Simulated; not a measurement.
# Convergence notes, G0W0 on AlInSb₂ (ordering on zincblende)

AlInSb₂ as one 4-atom ordering (P-4m2) on the zincblende lattice, relaxed with r2SCAN; one-shot G0W0 without spin-orbit coupling. Note: simulated data, non-magnetic, for a generated structure that need not be the stable one.

```
Al Sb In
1.0
     4.49789    0.00000    0.00000
     0.00000    4.49789    0.00000
     0.00000    0.00000    6.35852
Al Sb In
1 2 1
Direct
  0.00000 0.00000 0.00000
  0.00000 0.50000 0.23303
  0.50000 0.00000 0.76697
  0.50000 0.50000 0.50000
```

Gaps are read over the mesh points alone. G0W0 values are finite-basis, finite-mesh values.
```csv
start,potentials,frequency model,mesh,empty bands,screening cutoff (eV),Kohn-Sham gap (eV),G0W0 gap (eV)
r2SCAN,PAW,contour deformation,4×4×2,292,100,0.95,1.28
r2SCAN,PAW,contour deformation,4×4×2,705,180,0.95,1.24
r2SCAN,PAW,contour deformation,4×4×2,1368,260,0.95,1.22
HSE06,PAW,contour deformation,4×4×2,705,180,1.19,1.37
PBE0,PAW,contour deformation,4×4×2,705,180,1.81,1.55
r2SCAN,PAW,Godby-Needs pole,4×4×2,705,180,0.95,1.33
r2SCAN,PAW,contour deformation,6×6×4,209,80,0.95,1.33
r2SCAN,norm-conserving,contour deformation,4×4×2,705,180,0.94,1.30
```

The quasiparticle gap on this mesh is 1.22 eV (direct at Γ), against 0.95 eV from r2SCAN: +0.28 eV. Renormalisation factors Z lie between 0.73 and 0.77.

Raising bands and cutoff together moves the gap by -0.04 eV (100 to 180 eV), then -0.01 eV (180 to 260 eV); the last step is small, which bounds nothing strictly. Starting from HSE06 (1.19 eV against r2SCAN's 0.95 eV) gives 1.37 eV, +0.13 eV from G0W0@r2SCAN at the same screening cutoff. Starting from PBE0 (1.81 eV against r2SCAN's 0.95 eV) gives 1.55 eV, +0.31 eV from G0W0@r2SCAN at the same screening cutoff. The Godby-Needs plasmon pole differs from contour deformation by +0.09 eV. Norm-conserving potentials (wave cutoff 1230 eV against 500 eV) shift the quasiparticle gap by +0.06 eV and the r2SCAN gap by 0.00 eV. On these meshes the dielectric constant comes out too large, which adds an error that these runs don't bound. r2SCAN runs take a wave cutoff of 500 eV.

The program warns that the k mesh is coarse for exact exchange in some of these runs, so their gaps aren't converged.

With a shallow d shell on the cation, G0W0 converges slowly in bands and cutoff, so these values are in doubt.

Cost: 8 timed runs behind this (inputs of 4 atoms) took 20 to 83 s of wall time each (median 46 s), on one NVIDIA H100 GPU, with 2 threads of AMD EPYC 7R13 (Zen 3). The hosts were shared, and the program was a development build.
